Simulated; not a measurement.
Input:

Input:
```yaml
crystal:
  lattice:
    - [0.0, 2.2611253176, 2.2611253176]
    - [2.2611253176, 0.0, 2.2611253176]
    - [2.2611253176, 2.2611253176, 0.0]
  atoms:
    - { symbol: Ce, position: [0.0, 0.0, 0.0] }
kpoints:
  mp_grid: { grid: [16, 16, 16] }
basis: { xc_grid: 2 }
hamiltonian:
  xc: lda
  pseudopotentials: { kind: paw }
scf:
  occupations: { method: gaussian, width: 0.1 }
relax:
  f_tol: 0.01
  max_steps: 60
  cell: { stress_tol: 0.008 }
output: { eigenvalues: true }
```

Output (shortened):

```
Pseudopotential: Ce, paw, valence charge 12
Functional definition: SPW92
Crystal: 1 atoms, lattice volume = 23.121 Å³
Basis set: ecut = 420 eV, 459 PW (Γ), exchange–correlation on 48×48×48 points (8 copies of the dense FFT grid, shifted against one another)
Bands: 16, of which v1, the nominal top of the filled ones, is band 6 counted from 1 (5 counted from 0)
Symmetry: 48 space group operations
Space group: Fm-3m (ITA 225), of the structure as read, at distance tolerance 2.8e-5 Å
k-points: 145 of 4096
SCF iter   1: F=—  HF=-6397.664016 eV  |F-HF|=—  |Δ(HF+E_count)|=         —  Δρ=1.57e-2  dr2=3.25e-2  ethr=1.77e-3  ⟨swp⟩=5.7  Hψ=13399  notcnv=0
preconditioner: auto → none
SCF iter   2: F=—  HF=-6397.661539 eV  |F-HF|=—  |Δ(HF+E_count)|=   2.48e-3  Δρ=9.65e-3  dr2=1.40e-2  ethr=2.71e-4  ⟨swp⟩=1.7  Hψ=3713  notcnv=0
SCF iter   3: F=—  HF=-6397.659568 eV  |F-HF|=—  |Δ(HF+E_count)|=   1.97e-3  Δρ=1.03e-3  dr2=1.93e-4  ethr=1.16e-4  ⟨swp⟩=2.0  Hψ=3009  notcnv=0
SCF iter   4: F=—  HF=-6397.659496 eV  |F-HF|=—  |Δ(HF+E_count)|=   7.16e-5  Δρ=2.02e-4  dr2=1.10e-5  ethr=1.61e-6  ⟨swp⟩=2.2  Hψ=2596  notcnv=0
SCF iter   5: F=—  HF=-6397.659495 eV  |F-HF|=—  |Δ(HF+E_count)|=   1.48e-6  Δρ=1.44e-5  dr2=1.35e-8  ethr=9.15e-8  ⟨swp⟩=2.2  Hψ=2695  notcnv=0
SCF iter   6: F=-6397.659495 eV  HF=-6397.659495 eV  |F-HF|=1.00e-9  |Δ(HF+E_count)|=   1.24e-8  Δρ=3.44e-6  dr2=1.79e-9  ethr=1.13e-10  ⟨swp⟩=6.7  Hψ=11082  notcnv=0
SCF 1 converged in 6 iterations: F = -6397.659495 eV  dr2 = 1.79e-9
relax step   1: F+E_penalty+E_count = -6397.65949503 eV  Δ(F+E_penalty+E_count) = +0.000e0 eV  max|allowed force component| = 0.000e0 eV/Å  Δτ_max = 0.0000 Å  P = -0.064 GPa  Ω = 23.121 Å³  (6 SCF iters, dr2 threshold 1.00e-7 eV, accepted)
Crystal: 1 atoms, lattice volume = 23.090 Å³
iter 1 solved again at ethr=1.62e-7 eV; its pass at ethr=3.10e-3 eV (dr2=1.94e-5 eV) is discarded
SCF iter   1: F=—  HF=-6397.659516 eV  |F-HF|=—  |Δ(HF+E_count)|=         —  Δρ=2.96e-4  dr2=2.17e-5  ethr=1.62e-7  ⟨swp⟩=2.6  Hψ=13324  notcnv=0
preconditioner: auto → none
SCF iter   2: F=—  HF=-6397.659514 eV  |F-HF|=—  |Δ(HF+E_count)|=   2.30e-6  Δρ=1.40e-4  dr2=4.84e-6  ethr=1.62e-7  ⟨swp⟩=1.0  Hψ=2320  notcnv=0
SCF iter   3: F=—  HF=-6397.659512 eV  |F-HF|=—  |Δ(HF+E_count)|=   2.23e-6  Δρ=1.13e-5  dr2=2.81e-8  ethr=4.03e-8  ⟨swp⟩=1.0  Hψ=2330  notcnv=0
iter 4 did not close the SCF: its close was put off for the readings that it lacked (scf_convergence_deferred on its scf_iter line)
SCF iter   4: F=-6397.659512 eV  HF=-6397.659512 eV  |F-HF|=2.49e-10  |Δ(HF+E_count)|=   1.89e-8  Δρ=1.97e-6  dr2=5.04e-10  ethr=2.34e-10  ⟨swp⟩=2.3  Hψ=3032  notcnv=0
iter 5 did not close the SCF: its close was put off for the readings that it lacked (scf_convergence_deferred on its scf_iter line)
SCF iter   5: F=-6397.659512 eV  HF=-6397.659512 eV  |F-HF|=5.46e-12  |Δ(HF+E_count)|=  3.09e-11  Δρ=1.10e-7  dr2=1.69e-12  ethr=4.20e-12  ⟨swp⟩=2.0  Hψ=2694  notcnv=0
SCF iter   6: F=-6397.659512 eV  HF=-6397.659512 eV  |F-HF|=1.82e-12  |Δ(HF+E_count)|=  9.09e-13  Δρ=2.94e-8  dr2=1.35e-13  ethr=1.00e-12  ⟨swp⟩=2.1  Hψ=5857  notcnv=0
SCF 2 converged in 6 iterations: F = -6397.659512 eV  dr2 = 1.35e-13
relax step   2: F+E_penalty+E_count = -6397.65951178 eV  Δ(F+E_penalty+E_count) = -1.675e-5 eV  max|allowed force component| = 0.000e0 eV/Å  Δτ_max = 0.0000 Å  P = +0.010 GPa  Ω = 23.090 Å³  energy of the carried Pulay correction = +1.164e-5 eV  (6 SCF iters, …
Crystal: 1 atoms, lattice volume = 23.094 Å³
iter 1 solved again at ethr=2.88e-9 eV; its pass at ethr=3.10e-3 eV (dr2=3.45e-7 eV) is discarded
SCF iter   1: F=—  HF=-6397.659510 eV  |F-HF|=—  |Δ(HF+E_count)|=         —  Δρ=3.96e-5  dr2=3.88e-7  ethr=2.88e-9  ⟨swp⟩=2.6  Hψ=13321  notcnv=0
preconditioner: auto → none
SCF iter   2: F=—  HF=-6397.659510 eV  |F-HF|=—  |Δ(HF+E_count)|=   4.72e-8  Δρ=1.87e-5  dr2=8.65e-8  ethr=2.88e-9  ⟨swp⟩=1.0  Hψ=2320  notcnv=0
SCF iter   3: F=—  HF=-6397.659510 eV  |F-HF|=—  |Δ(HF+E_count)|=   1.44e-8  Δρ=1.50e-6  dr2=4.97e-10  ethr=7.21e-10  ⟨swp⟩=1.0  Hψ=2331  notcnv=0
iter 4 did not close the SCF: its close was put off for the readings that it lacked (scf_convergence_deferred on its scf_iter line)
SCF iter   4: F=-6397.659510 eV  HF=-6397.659510 eV  |F-HF|=3.64e-12  |Δ(HF+E_count)|=  3.09e-10  Δρ=2.40e-7  dr2=7.10e-12  ethr=4.14e-12  ⟨swp⟩=2.3  Hψ=3085  notcnv=0
iter 5 did not close the SCF: its close was put off for the readings that it lacked (scf_convergence_deferred on its scf_iter line)
SCF iter   5: F=-6397.659510 eV  HF=-6397.659510 eV  |F-HF|=9.09e-13  |Δ(HF+E_count)|=  9.09e-13  Δρ=1.07e-8  dr2=9.31e-15  ethr=1.00e-12  ⟨swp⟩=1.0  Hψ=2322  notcnv=0
iter 6 did not close the SCF: its close was put off for the readings that it lacked (scf_convergence_deferred on its scf_iter line)
SCF iter   6: F=-6397.659510 eV  HF=-6397.659510 eV  |F-HF|=1.82e-12  |Δ(HF+E_count)|=  9.09e-13  Δρ=3.55e-9  dr2=2.02e-15  ethr=1.00e-12  ⟨swp⟩=1.0  Hψ=2320  notcnv=0
iter 7 did not close the SCF: its close was put off for the readings that it lacked (scf_convergence_deferred on its scf_iter line)
SCF iter   7: F=-6397.659510 eV  HF=-6397.659510 eV  |F-HF|=9.09e-13  |Δ(HF+E_count)|=  9.09e-13  Δρ=4.52e-10  dr2=3.06e-17  ethr=1.00e-12  ⟨swp⟩=1.0  Hψ=2320  notcnv=0
SCF iter   8: F=-6397.659510 eV  HF=-6397.659510 eV  |F-HF|=3.64e-12  |Δ(HF+E_count)|=  1.82e-12  Δρ=2.50e-10  dr2=3.04e-18  ethr=1.00e-12  ⟨swp⟩=1.6  Hψ=5378  notcnv=0
SCF 3 converged in 8 iterations: F = -6397.659510 eV  dr2 = 3.04e-18
relax step   3: F+E_penalty+E_count = -6397.65951034 eV  Δ(F+E_penalty+E_count) = +1.442e-6 eV  max|allowed force component| = 0.000e0 eV/Å  Δτ_max = 0.0000 Å  P =  0.000 GPa  Ω = 23.094 Å³  energy of the carried Pulay correction = +1.007e-5 eV  (8 SCF iters, …
Crystal: 1 atoms, lattice volume = 23.094 Å³
iter 1 solved again at ethr=1.50e-9 eV; its pass at ethr=3.10e-3 eV (dr2=1.80e-7 eV) is discarded
SCF iter   1: F=—  HF=-6397.659498 eV  |F-HF|=—  |Δ(HF+E_count)|=         —  Δρ=3.37e-6  dr2=3.23e-10  ethr=1.50e-9  ⟨swp⟩=4.3  Hψ=20269  notcnv=0
preconditioner: auto → none
SCF iter   2: F=—  HF=-6397.659498 eV  |F-HF|=—  |Δ(HF+E_count)|=   7.64e-9  Δρ=1.45e-6  dr2=5.53e-11  ethr=2.69e-12  ⟨swp⟩=2.3  Hψ=3257  notcnv=0
SCF iter   3: F=—  HF=-6397.659498 eV  |F-HF|=—  |Δ(HF+E_count)|=  4.55e-11  Δρ=1.34e-7  dr2=1.12e-12  ethr=4.61e-13 (applied; sched 1.00e-12)  ⟨swp⟩=3.0  Hψ=3018  notcnv=0
iter 4 did not close the SCF: its close was put off for the readings that it lacked (scf_convergence_deferred on its scf_iter line)
SCF iter   4: F=-6397.659498 eV  HF=-6397.659498 eV  |F-HF|=4.55e-12  |Δ(HF+E_count)|=  1.82e-12  Δρ=3.04e-8  dr2=2.08e-13  ethr=9.35e-15 (applied; sched 1.00e-12)  ⟨swp⟩=2.4  Hψ=3015  notcnv=0
iter 5 did not close the SCF: its close was put off for the readings that it lacked (scf_convergence_deferred on its scf_iter line)
SCF iter   5: F=-6397.659498 eV  HF=-6397.659498 eV  |F-HF|=1.82e-12  |Δ(HF+E_count)|=  9.09e-13  Δρ=6.72e-9  dr2=1.84e-15  ethr=2.13e-15 (applied; sched 1.00e-12)  ⟨swp⟩=1.5  Hψ=2439  notcnv=0
iter 6 did not close the SCF: its close was put off for the readings that it lacked (scf_convergence_deferred on its scf_iter line)
SCF iter   6: F=-6397.659498 eV  HF=-6397.659498 eV  |F-HF|=9.09e-13  |Δ(HF+E_count)|=  9.09e-13  Δρ=1.17e-9  dr2=2.09e-16  ethr=2.13e-15 (applied; sched 1.00e-12)  ⟨swp⟩=1.0  Hψ=2320  notcnv=0
iter 7 did not close the SCF: its close was put off for the readings that it lacked (scf_convergence_deferred on its scf_iter line)
SCF iter   7: F=-6397.659498 eV  HF=-6397.659498 eV  |F-HF|=5.46e-12  |Δ(HF+E_count)|=  4.55e-12  Δρ=2.04e-10  dr2=5.86e-18  ethr=2.13e-15 (applied; sched 1.00e-12)  ⟨swp⟩=1.0  Hψ=2320  notcnv=0
SCF iter   8: F=-6397.659498 eV  HF=-6397.659498 eV  |F-HF|=1.82e-12  |Δ(HF+E_count)|=  5.46e-12  Δρ=6.18e-11  dr2=4.65e-19  ethr=1.00e-12  ⟨swp⟩=2.1  Hψ=5807  notcnv=0
SCF 4 converged in 8 iterations: F = -6397.659498 eV  dr2 = 4.65e-19
relax step   4: F+E_penalty+E_count = -6397.65949794 eV  Δ(F+E_penalty+E_count) = +1.239e-5 eV  max|allowed force component| = 0.000e0 eV/Å  Δτ_max = 0.0000 Å  P = +0.000 GPa  Ω = 23.094 Å³  stress off target by 2.39e-4 GPa  SCF on the basis re-selected at …
basis re-selected at this cell: Δ(F+E_penalty+E_count) = +1.239e-5 eV, ΔP = +0.000 GPa vs the last step
SCF converged after 8 iterations
Stability not checked: this state was not tested for a lower state beside it, because too few of the mixer's solves of this state at the end of the SCF gave a …
Free energy (F): -6397.659498 eV
Harris-Foulkes:  -6397.659498 eV  (|F-HF|=1.82e-12)
Internal energy: -6397.647130 eV  (E = F + TS)
E sigma→0 (E₀):  -6397.653314 eV
Entropy (-TS):   -0.012368 eV (-12.368 meV/atom)
Fermi energy:    18.786092 eV
--- Per-component energies (eV) ---
  E_band       = 48.938364
  E_kinetic    = 377.068840
  E_local      = -249.681942  (includes V_loc(G=0)·N_el)
  E_nonlocal   = -35.169436
  E_hartree    = 88.395588
  E_xc         = -223.820366
  E_vxc        = -250.344476  (∫ρ·V_xc dr)
  E_paw        = -5303.345414  (= ΣΔE_a)
  E_vpaw       = 30.274202  (= ΣTr[D̂ρ^β])
  E_aug_tail   = 0.000000  (compensation charges beyond the density's cutoff)
  E_ewald      = -1051.529750
  E_core_change = 0.435350  (= ΣΔE_core)
  E_smearing   = -0.012368  (= −TS)
  E_closure    = 0.000000  (closes the sum)
  Σ components = -6397.659498   (vs F -6397.659498, Δ=0.00e0)
  [band-id]    e_kinetic+e_local+e_nonlocal+2·e_hartree+e_vxc+e_vpaw+e_augmentation_tail = 48.938364   (vs E_band 48.938364, Δ=9.23e-9)
--- Forces (eV/Å), atoms counted from 1 ---
  atom   1  Ce     0.00000000     0.00000000     0.00000000
  max |Σ_I F_I| component: 0.0 eV/Å
--- Stress (GPa, compression-positive) ---
        0.000239       0.000000       0.000000
        0.000000       0.000239       0.000000
        0.000000       0.000000       0.000239
  P = ⅓ Tr σ = 0.0002 GPa (0.002 kbar)
--- Band table (eV; the first three rows and the last of 145) ---
  k-point 0: bands = ["-16.2485", "3.3504", "3.3504", "3.3504", "16.2927", "18.4014", "19.1722", "19.1722", "19.1722", "20.1117", "20.1117", "20.1117", "20.4256", "20.4256", "20.4256", "24.4424"]
  k-point 1: bands = ["-16.2198", "3.1576", "3.3296", "3.3296", "16.5102", "18.3276", "19.1509", "19.1788", "19.1788", "19.9169", "19.9169", "20.1129", "20.4740", "20.6982", "20.6982", "24.3546"]
  k-point 2: bands = ["-16.1369", "2.6372", "3.2709", "3.2709", "17.0131", "18.2221", "19.0897", "19.1991", "19.1991", "19.6990", "19.6990", "20.1161", "20.6219", "21.0934", "21.0934", "24.1947"]
  k-point 144: bands = ["-15.1208", "0.6343", "0.6343", "1.7067", "17.3755", "18.7316", "18.7316", "18.9264", "19.5809", "19.5809", "19.8643", "20.0239", "20.9415", "20.9415", "23.6249", "29.0098"]
--- Relaxed structure (3 steps of the walk, 3 accepted, 1 SCFs on fresh bases) ---
  F+E_penalty+E_count = -6397.65949794 eV   max|allowed force component| = 0.000e0 eV/Å   (the final SCF, on the basis selected at the relaxed cell)
  cell:  # Å, volume = 23.0944 Å³
    - [0.0, 2.2602631872015126, 2.2602631872015126]
    - [2.2602631872015126, 0.0, 2.2602631872015126]
    - [2.2602631872015126, 2.2602631872015126, 0.0]
  atoms:
    - { symbol: Ce, position: [0.0, 0.0, 0.0] }
```

Cost: roughly 12 core-seconds on shared cores.

The cell was relaxed with LDA under the symmetry of its start. The run is not spin-polarised. The 4f shell is in the valence. No Hubbard U is applied. Scalar-relativistic: spin–orbit coupling is off unless named, which matters more the heavier the elements.

Potentials: the later of the program's two PAW sets.

The program is a plane-wave DFT code.
